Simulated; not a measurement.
A starting guess for AgTiS2:

```yaml
crystal:
  lattice:
    - [3.42000, 0.00000, 0.00000]
    - [-1.71000, 2.96181, 0.00000]
    - [0.00000, 0.00000, 6.56875]
  atoms:
    - { symbol: S, position: [0.66667, 0.33333, 0.78700] }
    - { symbol: Ti, position: [0.00000, 0.00000, 0.00000] }
    - { symbol: S, position: [0.33333, 0.66667, 0.21300] }
    - { symbol: Ag, position: [0.00000, 0.00000, 0.50000] }
```

Question: What pressure and largest force component does plane-wave PAW r²SCAN+D4 find here?

Answer: 5.1 GPa and 0.53 eV/Å.

Question: Cell and atoms are relaxed under the start's symmetry. What changes?

Answer: The volume grows by 4.0 % and the energy changes by -14 meV/atom; space group P-3m1. Structure at the end of this first relaxation, on an 11×11×5 k-mesh:
```yaml
crystal:
  lattice:
    - [3.48932, 0.00000, 0.00000]
    - [-1.74466, 3.02184, 0.00000]
    - [0.00000, 0.00000, 6.56064]
  atoms:
    - { symbol: S, position: [0.66667, 0.33333, 0.78278] }
    - { symbol: Ti, position: [0.00000, 0.00000, 0.00000] }
    - { symbol: S, position: [0.33333, 0.66667, 0.21722] }
    - { symbol: Ag, position: [0.00000, 0.00000, 0.50000] }
```

The cell is a constructed one: a structure type filled with these elements; neither database checked (COD, Materials Project) lists it. Whether it is the stable phase at ambient conditions was not checked. The r²SCAN+D4 relaxation kept the symmetry of its start; its stability against distortions is not shown here. No spin polarisation was allowed.

Potentials: the later of the program's two PAW sets.
